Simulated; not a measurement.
ZrTa (CsCl type), relaxed with PBEsol (plane waves, PAW): a = 3.3966 Å, b = 3.3966 Å, c = 3.3966 Å, α = 90.00°, β = 90.00°, γ = 90.00°.

- ΔH_f (eV/atom): 0.20
- B₀ by P(V) fit (GPa): 138
- K_Hill (GPa): 139
- G_Hill (GPa): 28.7
- Θ_D (K): 197

Problem. The same phase is relaxed and computed with r²SCAN in the same code. What are the cell and these values now?

Solution. a = b = c = 3.435 Å, α = β = γ = 90.00°.

ΔH_f (eV/atom): 0.24
B₀ by P(V) fit (GPa): 134
K_Hill (GPa): 134
G_Hill (GPa): 25.2
Θ_D (K): 186

Typed or built starts, not in the databases checked: ZrTa, CsCl type. All cells were relaxed under the symmetry of their starts (and spin orders); stability against distortions was not tested throughout. Named crystals with no word on spin ran without spin polarisation. Spin–orbit coupling is left out wherever it is not named.

Potentials: the earlier of the program's two PAW sets. The files were generated under PBE; for other functionals the program regenerates the frozen cores, and for LDA and PBEsol the local potential too.

The program is a plane-wave DFT code.

Formation energies count from the lowest solids of the elements computed at the same level, not from gases.
